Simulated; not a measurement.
Input and command of a plane-wave DFT calculation:

```yaml
crystal:
  lattice:
    - [2.9537932049, 0.0, 0.0]
    - [0.0, 2.9537932049, 0.0]
    - [0.0, 0.0, 9.2091465345]
  atoms:
    - { symbol: Hf, position: [0.0, 0.5, 0.6096858278] }
    - { symbol: Hf, position: [0.5, 0.0, 0.3903141722] }
    - { symbol: Cd, position: [0.0, 0.5, 0.1334317095] }
    - { symbol: Cd, position: [0.5, 0.0, 0.8665682905] }
basis:
  ecutwfc: 420
kpoints:
  mp_grid: { grid: [6, 6, 2] }
hamiltonian:
  xc: pbesol
scf:
  occupations: { method: gaussian, width: 0.1 }
output:
  forces: true
  stress: true
  eigenvalues: true
```

```bash
dft run input.yaml --threads 1 --pin off --max-ram 2560MiB --backend cpu --events-out ev --progress --plain --runs-dir out
```

Processor: Intel(R) Xeon(R) Platinum 8488C (Sapphire Rapids), 1 thread, on a host shared with other jobs.

Problem. Estimate time, memory and problem size.

Solution. About 3.4 s on 1 thread of Intel(R) Xeon(R) Platinum 8488C (Sapphire Rapids), on a shared host, peak memory 0.45 GiB. It solves 56 bands at 20 k points (the mesh reduced by symmetry) with about 1531 plane waves, in 9 SCF iterations.
